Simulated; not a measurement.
A starting guess for ZnO:

```yaml
crystal:
  lattice:
    - [3.07459, 0.00000, 0.00000]
    - [-1.53730, 2.66268, 0.00000]
    - [0.00000, 0.00000, 4.28523]
  atoms:
    - { symbol: Zn, position: [0.00000, 0.00000, 0.00000] }
    - { symbol: Zn, position: [0.00000, 0.00000, 0.50000] }
    - { symbol: O, position: [0.33333, 0.66667, 0.25000] }
    - { symbol: O, position: [0.66667, 0.33333, 0.75000] }
```

**Question.** What pressure does the unnamed program at the PBEsol level (PAW) find here?

**Answer.** 34.3 GPa.

**Question.** Cell and atoms are relaxed under the start's symmetry. What changes?

**Answer.** The volume grows by 12.0 % and the energy changes by -355 meV/atom; space group P6_3/mmc. Structure at the end of this relaxation, on a 9×9×6 k-mesh:
```yaml
crystal:
  lattice:
    - [2.97776, 0.00000, 0.00000]
    - [-1.48888, 2.57881, 0.00000]
    - [0.00000, 0.00000, 5.11862]
  atoms:
    - { symbol: Zn, position: [0.00000, 0.00000, 0.00000] }
    - { symbol: Zn, position: [0.00000, 0.00000, 0.50000] }
    - { symbol: O, position: [0.33333, 0.66667, 0.25000] }
    - { symbol: O, position: [0.66667, 0.33333, 0.75000] }
```

The start of the workflow was typed in or built on a structure type; the Crystallography Open Database copy checked does not list it. It is not the phase usual at ambient conditions (space group No. 186). The PBEsol relaxation kept the symmetry of its start; of distortions, only those at the zone centre were tested.

Potentials: the earlier of the program's two PAW sets. The files were generated under PBE; for other functionals the program regenerates the frozen cores, and for LDA and PBEsol the local potential too.
